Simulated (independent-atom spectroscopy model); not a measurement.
## Neutron scattering length density of B₂O₃

Material: B₂O₃, density 2.554 g/cm³ (from a cell in the Crystallography Open Database). Computed from tabulated neutron scattering lengths and cross sections; absorption goes as the wavelength, and magnetic scattering is left out.

Input settings:

```yaml
task: "neutron"
elements: ["B", "O"]
counts: [2, 3]
density: 2.554   # g/cm^3
wavelength: 4.75   # A
hydrogen: "none present"
```

Wavelength 4.75 Å.

| Property | Result |
| --- | --- |
| Scattering length density | 6.19 × 10⁻⁶ Å⁻² |
| Absorption coefficient | 89.5 cm⁻¹ |
| Incoherent coefficient | 0.0751 cm⁻¹ |
| N × coherent cross section (no crystal structure) | 0.437 cm⁻¹ |
| 1/e length, absorption and incoherent | 0.112 mm |
| X-ray scattering length density at Cu Kα (rₑNΣf₁, Henke) | 21.3 × 10⁻⁶ Å⁻² |
